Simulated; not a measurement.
A: BaZrO$_{3}$ (cubic perovskite), a = 4.181 Å, b = 4.181 Å, c = 4.181 Å, α = 90.00°, β = 90.00°, γ = 90.00°
B: Fe (bcc, W type), a = 2.787 Å, b = 2.787 Å, c = 2.787 Å, α = 90.00°, β = 90.00°, γ = 90.00°
C: TaN (rock salt), a = 4.376 Å, b = 4.376 Å, c = 4.376 Å, α = 90.00°, β = 90.00°, γ = 90.00°
D: TiS2 (space group Fd-3m), a = 9.6189 Å, b = 9.6189 Å, c = 9.6189 Å, α = 90.00°, β = 90.00°, γ = 90.00°
E: GaP (zinc blende), a = 5.4384 Å, b = 5.4384 Å, c = 5.4384 Å, α = 90.00°, β = 90.00°, γ = 90.00°

Scan: energy against volume (even scaling of the relaxed cell, symmetry kept). One method and one kind of scan serve all of them; meshes and ranges differ. All were relaxed with their symmetry unable to fall. At this level the bands of TiS2 touch or barely overlap. BaZrO3 is run without spin polarisation. Relaxed Fe ends ferromagnetic. Spin-orbit coupling is left out. TaN is run without spin polarisation. This is a high-temperature form of TaN. This structure of TiS2 comes from the Materials Project and wasn't matched to a measured cell, so whether it has been observed is unchecked; the measured ambient cells at hand have space group No. 164. TiS2 is run without spin polarisation. The magnetic order is the one the run started from; other orders were not tried. (This holds for the magnetic or f-shell members.)

Question: Order them by bulk modulus (fitted) (highest first) at the level PBEsol (plane waves to 420 eV, PAW, scalar-relativistic).

Answer: C (356 GPa), B (223 GPa), A (163 GPa), E (84.9 GPa), D (52.7 GPa)

(Under strain, the slope of the energy per volume gives the stress and its curvature an elastic modulus.)
